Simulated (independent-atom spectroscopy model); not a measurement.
Model calculation of the specular X-ray reflectivity by Parratt recursion with Névot-Croce roughness and Henke factors; no beam divergence or background; θ is the grazing angle of incidence, not 2θ. Photon energy 8047.8 eV (λ = 1.5406 Å).

Q: A film of ZrN lies on MgO (density 3.58 g/cm³, roughness 0.83 nm). What thickness, density and surface roughness give this curve?

| θ (°) | log₁₀ R |
| --- | --- |
| 0.07 | -0.01 |
| 0.09 | -0.01 |
| 0.11 | -0.02 |
| 0.13 | -0.02 |
| 0.15 | -0.02 |
| 0.17 | -0.03 |
| 0.19 | -0.03 |
| 0.21 | -0.04 |
| 0.23 | -0.04 |
| 0.25 | -0.05 |
| 0.27 | -0.06 |
| 0.29 | -0.07 |
| 0.31 | -0.10 |
| 0.33 | -0.17 |
| 0.35 | -0.52 |
| 0.37 | -0.72 |
| 0.39 | -1.05 |
| 0.41 | -1.04 |
| 0.43 | -1.55 |
| 0.45 | -1.34 |
| 0.47 | -1.50 |
| 0.49 | -1.97 |
| 0.51 | -1.71 |
| 0.53 | -1.77 |
| 0.55 | -2.25 |
| 0.57 | -2.16 |
| 0.59 | -2.01 |
| 0.61 | -2.30 |
| 0.63 | -2.69 |
| 0.65 | -2.37 |
| 0.67 | -2.35 |
| 0.69 | -2.75 |
| 0.71 | -2.96 |
| 0.73 | -2.64 |
| 0.75 | -2.68 |
| 0.77 | -3.12 |
| 0.79 | -3.23 |
| 0.81 | -2.91 |
| 0.83 | -2.97 |
| 0.85 | -3.43 |

A: The curve was made with thickness 50.3 nm, density 6.16 g/cm³ and roughness 0.95 nm. In a fit the fringe spacing fixes the thickness, the fringe contrast, and the critical angle where the film's is the higher one, the density, and the decay at high angle the roughness. Three successive clear minima on this grid, from 0.63° to 0.79°, give λ/(2Δsin θ) ≈ 55 nm without a refraction correction.
